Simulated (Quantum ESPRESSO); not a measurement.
```
CELL_PARAMETERS angstrom
      0.00000     4.95356     4.80642
      4.95356     0.00000     4.80642
      4.95356     4.95356     0.00000
ATOMIC_POSITIONS crystal
  K  0.25000 0.25000 0.25000
  K  0.75000 0.75000 0.75000
  Ti 0.00000 0.00000 0.00000
  Cl 0.76208 0.23792 0.76208
  Cl 0.23792 0.76208 0.23792
  Cl 0.76208 0.23792 0.23792
  Cl 0.23792 0.76208 0.76208
  Cl 0.75653 0.75653 0.24347
  Cl 0.24347 0.24347 0.75653
```
The cell was made here from a computed Materials Project entry: strained by -2 % along the cube axis and by +1 % across it, atoms relaxed (PBE without dispersion, pw.x of a modified build of Quantum ESPRESSO, symmetry kept). The parent is K2TiCl6 in Fm-3m; whether this form has been observed was not checked. Stability against distortions was not tested. The run has no spin polarisation.

A lattice sum over point charges, one formal value an element (K +1, Ti +4, Cl -1), with no Sternheimer factor, costs far less than a self-consistent run. Taken along the main axis of each site's self-consistent tensor, it gives:

```json
[
 {"site": "Ti (atom 3)", "V along that axis, point charges (a.u.)": "-0.002"},
 {"site": "Cl1 (atoms 4, 5, 6, 7)", "V along that axis, point charges (a.u.)": "0.064"},
 {"site": "Cl2 (atoms 8, 9)", "V along that axis, point charges (a.u.)": "0.067"}
]
```

### Question
How do the values of the PAW reconstruction of the field gradient on a scalar-relativistic PBE ground state (Quantum ESPRESSO, JTH datasets) compare?

### Answer
```
site  Vzz, PAW (a.u.)  PAW over point charges
----  ---------------  ----------------------
Ti             -0.073                       –
Cl1             0.721                      11
Cl2             0.688                      10
```
  Cores are frozen. Against all-electron runs on small test molecules, this scheme's |Vzz| missed by −3 to −9 % on Cl. Ti had no test against all-electron runs.
